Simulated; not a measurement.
Two states of MnSb

```
Mn Sb
1.0
     5.65201    2.82600    2.82600
     2.82600    5.65201    2.82600
     2.82600    2.82600    5.65201
Mn Sb
2 2
Direct
  0.00000 0.00000 0.00000
  0.50000 0.50000 0.50000
  0.25000 0.25000 0.25000
  0.75000 0.75000 0.75000
```

Single point with r2SCAN. Cutoff 500 eV, PAW datasets, 6×6×6 Γ-centred k mesh, fermi-dirac filling (width 0.0387 eV).

State A: Mn1 up, Mn2 up (collinear spin). State B: Mn1 up, Mn2 down (collinear spin).

Problem. Compare the two self-consistent states.

Solution. State A is lower by 183.6 meV an atom at zero smearing; in free energy at this smearing B lies +182.6 meV an atom from A.

```csv
state,free energy (meV/atom),largest moment in a small sphere (μB),net moment (μB/cell),gap on mesh (eV),pressure (GPa),largest force (eV/Å)
A,0.0,4.15,8.04,metal,-0.7,0.00
B,182.6,4.02,0.00,metal,-0.4,0.00
```

Origin: a known structure type with other elements, at an estimated volume, so it need not be a known compound. Caveats: the k mesh is coarse if the cell is a metal.

Timing: of two timed runs behind this (inputs of 4 atoms), the shorter took 1.8 min of wall time and the longer 2.4 min, on one thread (processor not recorded). The program was a development build.
